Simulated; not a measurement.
SeBr in space group Aea2 (No. 41; Br on 8b, Se on 8b) under volume change, plane-wave PAW r²SCAN+D4, shape and atoms relaxed at each volume.

```tsv
V (Å³/atom)	E − E(relaxed) (meV/atom)	P (GPa)	gap on the k-mesh (eV)
28.186	…	…	…
29.115	3.9	0.72	1.49
30.044	0.9	0.35	1.56
30.973	0.0	0.00	1.63
31.903	0.7	-0.26	1.69
32.832	…	…	…
33.761	5.6	-0.58	1.80
```

Task: Fill in the missing entries.

Result: 
- 32.832, E − E(relaxed) (meV/atom): 2.7
- 32.832, P (GPa): -0.43
- 32.832, gap on the k-mesh (eV): 1.74
- 28.186, E − E(relaxed) (meV/atom): 9.4
- 28.186, P (GPa): 1.23
- 28.186, gap on the k-mesh (eV): 1.42

Task: What does a third-order Birch–Murnaghan fit give for V₀, B₀ and B′?

Result: V₀ = 30.99 Å³/atom, B₀ = 9.3 GPa, B′ = 7.2.

Task: How does the gap respond to pressure near equilibrium?

Result: dE_g/d ln V ≈ 2.1 eV, so dE_g/dP = −(dE_g/d ln V)/B₀ ≈ -230 meV/GPa (for the gap sampled on this mesh).

The workflow started from an entry of the Crystallography Open Database (COD), which files this formula under 2 space groups. Its standing as an ambient phase is unchecked. Symmetry was held in the r²SCAN+D4 relaxation; whether a distortion lowers the energy is not shown. Spin–orbit coupling is left out wherever it is not named.

Potentials: the later of the program's two PAW sets.
